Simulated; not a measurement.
Starting cell, CoPdO$_{2}$ (delafossite type, space group R-3m):

```
CELL_PARAMETERS angstrom
      1.40743     0.81258     5.87743
     -1.40743     0.81258     5.87743
      0.00000    -1.62516     5.87743
ATOMIC_POSITIONS crystal
  Pd 0.00000 0.00000 0.00000
  Co 0.50000 0.50000 0.50000
  O  0.11259 0.11259 0.11259
  O  0.88741 0.88741 0.88741
```

Scan: atom 3 (O, nearest neighbour Co at 1.884 Å; its periodic images, 2.8 Å or more away, move with it) is displaced towards the nearest neighbour, direction (0.000, 0.863, 0.506) in Cartesian axes, by s. The other atoms stay.

The numbers are results of PBEsol (plane waves to 420 eV, PAW, scalar-relativistic), not measurements. k mesh 13×13×13 (Γ-centred), Fermi-Dirac smearing 0.05 eV. The energy includes the smearing's −TS. With partly filled bands, energies and forces of such displacements shift with the k mesh and the smearing. CoPdO2 is run without spin polarisation and with no Hubbard U. CoPdO2 was placed on the delafossite prototype; in this space group it isn't among the measured cells at hand, so whether it has been observed is unchecked. CoPdO2 was relaxed with its symmetry unable to fall. The zero of ΔE is the undisplaced structure.

Successive frames, forces in eV/Å:

| frame | ΔE (meV/cell) | F on Pd1 | F on Co2 | F on O3 | F on O4 |
|---|---|---|---|---|---|
| s = 0.000 Å | 0 | (0.000, 0.000, 0.000) | (0.000, 0.000, 0.000) | (0.000, 0.000, -0.006) | (0.000, 0.000, 0.006) |
| s = 0.076 Å | 59 | (0.000, 0.236, 0.340) | (0.000, 1.111, 0.592) | (0.000, -1.245, -1.042) | (0.000, -0.102, 0.109) |
| s = 0.152 Å | 254 | (0.000, 0.457, 0.599) | (0.000, 2.585, 1.446) | (0.000, -2.883, -2.276) | (0.000, -0.159, 0.232) |

Task: What are the energy and the forces in the next frame, s = 0.228 Å?

Result: ΔE (meV/cell) = 627.

```tsv
atom	Fx	Fy	Fz
Pd1	0.000	0.645	0.783
Co2	0.000	4.562	2.638
O3	0.000	-5.044	-3.804
O4	0.000	-0.163	0.384
```

(For displaced atoms, the force is minus the slope of the energy, and its curvature is a force constant, which sets phonon frequencies.)
